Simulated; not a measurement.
CsCrO3F:
```cif
data_Cr4Cs4F4O12
_chemical_formula_sum 'Cs4 Cr4 O12 F4'
_space_group_name_H-M_alt 'Cc'
_space_group_IT_number 9
_space_group_name_Hall 'C -2yc'
_cell_length_a 7.87064
_cell_length_b 7.57862
_cell_length_c 7.90864
_cell_angle_alpha 90.000
_cell_angle_beta 118.381
_cell_angle_gamma 90.000
loop_
_atom_site_label
_atom_site_type_symbol
_atom_site_symmetry_multiplicity
_atom_site_Wyckoff_symbol
_atom_site_fract_x
_atom_site_fract_y
_atom_site_fract_z
_atom_site_occupancy
Cs1 Cs 4 a 0.00803 0.14746 0.24848 1
Cr1 Cr 4 a 0.49497 0.15978 0.24658 1
O1 O 4 a 0.39917 0.28781 0.33821 1
O2 O 4 a 0.33390 0.03621 0.08899 1
O3 O 4 a 0.09725 0.22352 0.65288 1
F1 F 4 a 0.16668 0.52649 0.42487 1
```
(The calculation used a cell of 12 atoms; values per cell refer to that cell.)

Relaxed at zero pressure with LDA (plane waves, PAW).

Question: The volume is raised by 3 % and shape and atoms relax at that volume. What pressure results, and how do the axes share the change?

Answer: -0.6 GPa; a 0.5 %, b 1.2 %, c 1.2 %; the energy rises by 1 meV/atom.

Question: The gap sampled on the k-mesh is 2.81 eV before. And after?

Answer: 2.82 eV.

Question: Give the new structure.

Answer: 
Space group Cc (No. 9); a = 7.914 Å, b = 7.666 Å, c = 8.003 Å, α = 90.00°, β = 118.30°, γ = 90.00°

```
atom  site  symmetry       x       y       z
----  ----  --------  ------  ------  ------
Cs      4a         1  0.0096  0.1416  0.2485
Cr      4a         1  0.4945  0.1554  0.2466
O       4a         1  0.4048  0.2820  0.3428
O       4a         1  0.3314  0.0319  0.0962
O       4a         1  0.0893  0.2298  0.6466
F       4a         1  0.1703  0.5246  0.4192
```

The phase is kept; no other phase was compared at this pressure.

The workflow started from a Materials Project entry (that database holds measured and hypothetical structures alike); the Crystallography Open Database copy checked does not list it. With O and F taken as one species the cell has the higher symmetry C2/c, so it may be an ordered model of a mixed-site phase. Its standing as an ambient phase is unchecked. The cell was relaxed with LDA under the symmetry of its start; of distortions, only those at the zone centre were tested. No spin polarisation was allowed. No Hubbard U is applied. Scalar-relativistic: spin–orbit coupling is off unless named, which matters more the heavier the elements.

Potentials: the later of the program's two PAW sets.
